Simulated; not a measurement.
AlB₂W₂:
```yaml
crystal:
  lattice:
    - [3.00156, 0.00000, 0.00000]
    - [-1.50078, 2.59943, 0.00000]
    - [0.00000, 0.00000, 7.43056]
  atoms:
    - { symbol: W, position: [0.33333, 0.66667, 0.70971] }
    - { symbol: W, position: [0.33333, 0.66667, 0.29029] }
    - { symbol: Al, position: [0.00000, 0.00000, 0.00000] }
    - { symbol: B, position: [0.00000, 0.00000, 0.50000] }
    - { symbol: B, position: [0.66667, 0.33333, 0.50000] }
```

Relaxed with r²SCAN. Special points in fractions of this cell's reciprocal vectors: Γ (0.000, 0.000, 0.000); M (0.500, 0.000, 0.000); K (0.333, 0.333, 0.000); A (0.000, 0.000, 0.500); L (0.500, 0.000, 0.500); H (0.333, 0.333, 0.500).

Q: List the band energies nearest the Fermi level at these points for DFT-r²SCAN with spin–orbit coupling with PAW potentials.

A: In eV from the Fermi level; about four levels below and three above (degenerate sets whole), none deeper than 8.9 eV; points with the same levels are listed once.

```tsv
k	below	above
Γ	-1.13 -1.13 -0.05 -0.05	1.15 1.15 1.35 1.35
M	-4.41 -4.41 -2.31 -2.31	0.19 0.19 0.37 0.37
K	-2.93 -2.73 -2.30 -2.22	0.42 0.76 0.78
A	-1.15 -1.15 -1.15 -1.15 -0.24 -0.24	1.01 1.01 1.22 1.22
L	-2.61 -2.61 -0.18 -0.18	0.09 0.09 2.62 2.62
H	-3.40 -3.24 -2.71 -2.65	0.72 0.73 2.30
```

Space group P-6m2. The start of the workflow was typed in or built on a structure type; neither database checked (COD, Materials Project) lists it. Whether it is the stable phase at ambient conditions was not checked. Symmetry was held in the r²SCAN relaxation; whether a distortion lowers the energy is not shown. No spin polarisation was allowed.

Potentials: the earlier of the program's two PAW sets. The files were generated under PBE; for other functionals the program regenerates the frozen cores, and for LDA and PBEsol the local potential too.
